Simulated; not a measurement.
The relaxed structure here is a generated cell of WS2: the first start was made by placing the elements on the sites of a structure type, and the end was not matched to a known phase here, so it may be hypothetical. Known forms of WS2 include space group No. 194.

One stationary structure of WS2. Calculation: PBE (plane waves to 420 eV, PAW, scalar-relativistic).

```cif
data_S4W2
_chemical_formula_sum 'W2 S4'
_space_group_name_H-M_alt 'P 1'
_space_group_IT_number 1
_cell_length_a 5.77768
_cell_length_b 5.77768
_cell_length_c 5.77768
_cell_angle_alpha 131.207
_cell_angle_beta 131.207
_cell_angle_gamma 71.484
loop_
_space_group_symop_operation_xyz
  'x, y, z'
loop_
_atom_site_label
_atom_site_type_symbol
_atom_site_fract_x
_atom_site_fract_y
_atom_site_fract_z
_atom_site_occupancy
W1 W 0.50000 0.50000 0.00000 1
W2 W 0.25000 0.75000 0.50000 1
S1 S 0.23888 0.23888 0.00000 1
S2 S 0.98888 0.48888 0.50000 1
S3 S 0.51112 0.01112 0.50000 1
S4 S 0.76112 0.76112 0.00000 1
```

### Question
Find the space group and the Wyckoff positions (tolerance 0.01 Å).

### Answer
Space group I4₁/amd, origin choice 1 (No. 141); a = 4.773 Å, b = 4.773 Å, c = 9.379 Å, α = 90.00°, β = 90.00°, γ = 90.00°

| atom | site | symmetry | x | y | z |
|---|---|---|---|---|---|
| W | 4b | -4m2 | 0.0000 | 0.0000 | 0.5000 |
| S | 8e | 2mm. | 0.0000 | 0.0000 | 0.2389 |

The occupied sites are those of the anatase type, from which the run started, but the relaxation did not keep that structure: the cell's proportions changed strongly.

### Question
Give the shortest distances between elements (the closest pairs, up to four, under 3.6 Å).

### Answer
S–W 2.39 Å; S–S 3.20 Å; W–W 3.35 Å.

| Item | Value |
|---|---|
| Volume per atom | 17.80 Å³ |
| Band gap | zero (metallic) |
| Density of states at the Fermi level | about 0.51 states/eV/atom (0.05 eV Fermi–Dirac broadening, 14×14×14 k-mesh) |

The run was done without spin polarisation, so magnetism was not tested.

The run could not lose the symmetry of its start, so the end can be a saddle point.
